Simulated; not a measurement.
**zincblende-structured ThAs**

Method: PBEsol, scalar-relativistic; no spin polarisation; PAW, 420 eV, 8×8×8 k-mesh, Gaussian smearing of 0.05 eV; PAW files: the program's generated set soft_2.

```
Th As
1.0
     0.00000    3.27581    3.27581
     3.27581    0.00000    3.27581
     3.27581    3.27581    0.00000
Th As
1 1
Direct
  0.00000 0.00000 0.00000
  0.25000 0.25000 0.25000
```

This is a trial structure; measured cells of the compound in the Crystallography Open Database are in space group Fm-3m (rock salt).

The cell is relaxed to zero pressure at this level.

```
Space group                                           : F-43m (No. 216)
Volume                                                : 35.15 Å³/atom
f electrons (orthogonalised atomic orbitals)          : Th 0.46
Formation energy from the elements (0 K, uncorrected) : -0.47 eV/atom
Pressure derivative B0′                               : 4.1
```

(1) Estimate the bulk modulus (Birch–Murnaghan) at this level of theory (PBEsol).

(2) Estimate the band gap at this level of theory (PBEsol).

Answers:

(1) 66 GPa.

(2) zero (metallic).

With 27 valence electrons in the calculation's cell and no magnetic order, the bands, two electrons each, can't all be full or empty: band theory demands a metal. (Only strong correlation, outside this picture, could make a Mott insulator of it.) A formal count (Th⁴⁺, As³⁻) leaves 1 electron a formula unit beyond the anions' closed shells. It goes into the bands above the anion p states, which fits the metal found.

Scalar-relativistic only: spin–orbit splittings of the heavy atoms' levels are missing. Spin polarisation wasn't tried.

Time and hardware: 5 of the runs behind this (PBEsol single point; inputs of 2 atoms) took 1.2 to 6.5 s of wall time each (median 1.4 s), on 4 threads of Arm Neoverse V1. Launch command: `dft run input.yaml --threads 4 --pin off --max-ram 4096MiB --backend cpu --events-out ev --progress --plain --runs-dir out`. The hosts were shared with other jobs. The program was a development build.
